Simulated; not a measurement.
Li2CN2 in space group I4/mmm (No. 139; N on 4e, C on 2a, Li on 4d) under volume change, the unnamed program at the PBE level (PAW), shape and atoms relaxed at each volume.

| V (Å³/atom) | E − E(relaxed) (meV/atom) | P (GPa) | gap on the k-mesh (eV) |
|---|---|---|---|
| 10.894 | 16.1 | 5.16 | 3.87 |
| 11.253 | (withheld) | (withheld) | (withheld) |
| 11.612 | 1.6 | 1.48 | 3.79 |
| 11.971 | 0.0 | 0.00 | 3.75 |
| 12.331 | 1.4 | -1.27 | 3.71 |
| 12.690 | (withheld) | (withheld) | (withheld) |
| 13.049 | 12.0 | -3.33 | 3.65 |

Complete the blanks.


- 11.253, E − E(relaxed) (meV/atom): 6.8
- 11.253, P (GPa): 3.20
- 11.253, gap on the k-mesh (eV): 3.83
- 12.690, E − E(relaxed) (meV/atom): 5.5
- 12.690, P (GPa): -2.38
- 12.690, gap on the k-mesh (eV): 3.68

What does a third-order Birch–Murnaghan fit give for V₀, B₀ and B′?

V₀ = 11.97 Å³/atom, B₀ = 45.6 GPa, B′ = 3.8.

How does the gap respond to pressure near equilibrium?

dE_g/d ln V ≈ -1.3 eV, so dE_g/dP = −(dE_g/d ln V)/B₀ ≈ 28 meV/GPa (for the gap sampled on this mesh).

The workflow started from an entry of the Crystallography Open Database (COD). Whether it is the stable phase at ambient conditions was not checked. The PBE relaxation kept the symmetry of its start; whether a distortion lowers the energy is not shown.

Potentials: the later of the program's two PAW sets.
